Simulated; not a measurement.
The relaxed structure here is a generated cell of PtS2: the first start was made by placing the elements on the sites of a structure type, and the end was not matched to a known phase here, so it may be hypothetical. Known forms of PtS2 include space group No. 164.

One stationary structure of PtS₂. These are r2SCAN (plane waves to 500 eV, PAW, scalar-relativistic) values and carry that method's errors.

```xyz
3
Lattice="-1.7164 1.7164 4.7716 1.7164 -1.7164 4.7716 1.7164 1.7164 -4.7716" Properties=species:S:1:pos:R:3 pbc="T T T"
Pt     0.0000     0.0000     0.0000
S      0.0000     0.0000     5.8004
S      0.0000     0.0000     3.7429
```

**Question.** Find the space group and the Wyckoff positions (tolerance 0.01 Å).

**Answer.** Space group I4/mmm (No. 139); a = b = 3.433 Å, c = 9.543 Å, α = β = γ = 90.00°

| atom | site | symmetry | x | y | z |
|---|---|---|---|---|---|
| Pt | 2a | 4/mmm | 0.0000 | 0.0000 | 0.0000 |
| S | 4e | 4mm | 0.0000 | 0.0000 | 0.3922 |

**Question.** Give the shortest distances between elements (the closest pairs, up to four, under 3.6 Å).

**Answer.** S–S 2.06 Å; Pt–S 2.64 Å; Pt–Pt 3.43 Å.

| Property | Result |
|---|---|
| Volume per atom | 18.74 Å³ |
| Band gap | zero (metallic) |
| Density of states at the Fermi level | about 0.58 states/eV/atom (0.05 eV Fermi–Dirac broadening, 19×19×19 k-mesh) |

The relaxed cell holds bonded S–S pairs (2.06 Å). No spin polarisation in the result.

The run could not lose the symmetry of its start: the end is stationary, and may be a saddle point rather than a minimum.
